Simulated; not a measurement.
Al4C3 in space group R-3m (No. 166; Al on 6c, Al on 6c, C on 6c, C on 3a) at seven volumes, DFT-PBEsol with PAW potentials, shape and atoms relaxed at each. One row is withheld.

```
V (Å³/atom)  P (GPa)
-----------  -------
10.446         18.70
10.790         11.53
11.134             ?
11.479          0.01
11.823         -4.60
12.167         -8.58
12.512        -12.01
```

### Question
Fit the shown pressures and predict the withheld one.

### Answer
Third-order Birch–Murnaghan: P = (3/2)B₀(x^(7/2) − x^(5/2))[1 + (3/4)(B′ − 4)(x − 1)] with x = (V₀/V)^(2/3). Least squares on the six rows gives V₀ = 11.479 Å³/atom, B₀ = 165.0 GPa, B′ = 3.90. At V = 11.134, x = 1.0206 and P = 5.34 GPa. The run itself gave 5.35 GPa.

The first step of the workflow began from a Materials Project structure, measured or hypothetical; the Crystallography Open Database files this formula in space group No. 166, but the cells were not matched. Whether it is the stable phase at ambient conditions was not checked. Symmetry was held in the PBEsol relaxation; its stability against distortions is not shown here.

Potentials: the later of the program's two PAW sets.
